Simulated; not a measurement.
Polymorphs of BP, each relaxed with the unnamed program at the LDA level (PAW):

A: P6_222
a = b = 3.240 Å, c = 6.901 Å, α = β = 90.00°, γ = 120.00°

| atom | site | symmetry | x | y | z |
|---|---|---|---|---|---|
| B | 3d | 222 | 0.5000 | 0.0000 | 0.5000 |
| P | 3c | 222 | 0.5000 | 0.0000 | 0.0000 |

B: Pnma
a = 6.2103 Å, b = 3.1927 Å, c = 5.3254 Å, α = β = γ = 90.00°

```csv
atom,site,symmetry,x,y,z
B,4c,.m.,0.1620,0.2500,0.3984
P,4c,.m.,0.3386,0.2500,0.1069
```

C: wurtzite (P6_3mc)
a = b = 3.158 Å, c = 5.241 Å, α = β = 90.00°, γ = 120.00°

```tsv
atom	site	symmetry	x	y	z
B	2b	3m.	0.3333	0.6667	0.0005
P	2b	3m.	0.3333	0.6667	0.3745
```

Order them by energy per atom at 0 K (lowest first) at the level LDA.

C (+0 meV/atom), B (+293 meV/atom), A (+457 meV/atom)

Give each one's gap.

A no gap; B 0.62 eV; C 0.79 eV.

Typed or built starts, not in the databases checked: A; B. Not the usual ambient phase: A; B; C. All cells were relaxed under the symmetry of their starts (and spin orders); stability against distortions was not tested throughout.

Energies hold the estimated change up to a 700 eV cutoff; steps of a few meV lie near the error of the meshes.

Potentials: the later of the program's two PAW sets.
